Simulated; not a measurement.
Values for one crystal, relaxed and computed with an electronic-structure code at the PBEsol level (PAW); other levels are named.

Volume per atom: 14.42 Å³
Electronic character: metallic (no gap)
Density of states at the Fermi level: 1.0 states/eV per atom (mean over ±0.08 eV)
Formation energy from the elements (no fitted shifts): 99 meV/atom

Question: Which compound is it?
A. YPt3, I4/mmm (Pt on 2b, Pt on 4d, Y on 2a)
B. CoPtAu, P3m1 (Co on 1a, Pt on 1b, Au on 1c)
C. BePt, nearly CsCl type
D. AlCo, rock salt

Answer: B, CoPtAu, P3m1 (Co on 1a, Pt on 1b, Au on 1c)

The start of the workflow was typed in or built on a structure type; neither database checked (COD, Materials Project) lists it. Its standing as an ambient phase is unchecked. The cell was relaxed with PBEsol under the symmetry of its start; its stability against distortions is not shown here. The final state is ferromagnetic, the only order run, not a proven ground state. The references are the lowest solids computed at this level, not always the standard phases. Spin–orbit coupling is left out wherever it is not named.

Potentials: the earlier of the program's two PAW sets. The files were generated under PBE; for other functionals the program regenerates the frozen cores, and for LDA and PBEsol the local potential too.
